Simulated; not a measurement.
An input:

Input:
```yaml
crystal:
  lattice:
    - [3.287, 0.0, 0.0]
    - [0.0, 3.287, 0.0]
    - [0.0, 0.0, 3.287]
  atoms:
    - { symbol: Li, position: [0.0, 0.0, 0.0] }
    - { symbol: Hg, position: [0.5, 0.5, 0.5] }
kpoints:
  mp_grid: { grid: [10, 10, 10] }
basis: { xc_grid: 2 }
hamiltonian:
  xc: pbesol
  pseudopotentials: { kind: paw }
scf:
  occupations: { method: gaussian, width: 0.1 }
relax:
  f_tol: 0.02
  max_steps: 150
  cell: {}
output: { eigenvalues: true }
```

Question: How many symmetry operations and irreducible k-points will the run report?

Answer: 48 operations, 56 of 1000 k-points.

Question: With a cutoff of 420 eV, how many plane waves at Γ?

Answer: 739.

It took very roughly 7 core-seconds on shared server cores.

Space group Pm-3m (CsCl type). The workflow started from an entry of the Crystallography Open Database (COD). Whether it is the stable phase at ambient conditions was not checked. Symmetry was held in the PBEsol relaxation; whether a distortion lowers the energy is not shown. Spin–orbit coupling is left out wherever it is not named.

Potentials: the later of the program's two PAW sets.

The program is a plane-wave DFT code.
